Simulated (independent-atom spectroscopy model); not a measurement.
Simulated ion backscattering from a thin film (Rutherford cross sections with L'Ecuyer screening, mean atomic weights, no energy loss or resonances); ideal resolution, and atoms about as light as the ion give no peak. Conditions: 0.1 MeV ¹H ions, scattering angle 170°.

**Question.** Which composition gives this spectrum?

| energy (keV) | relative intensity |
| --- | --- |
| 56.0 | 1.2 |
| 77.9 | 31.4 |
| 92.0 | 100.0 |

In this model the signal per atom, relative to the largest, is 0.0184 for the peak at 56.0, 0.134 for the peak at 77.9, 1.00 for the peak at 92.0.

A. Li₈TiO₆
B. Li₄TiO₄
C. Li₂Ti₃O₇
D. Li₂Ti₂O₅

**Answer.** C. Assignments: 56.0 Li, 77.9 O, 92.0 Ti. Intensity over signal per atom gives Li 1.2/0.0184 ≈ 67, O 31.4/0.134 ≈ 230, Ti 100.0/1.00 ≈ 100, in the ratio 2 : 7 : 3.
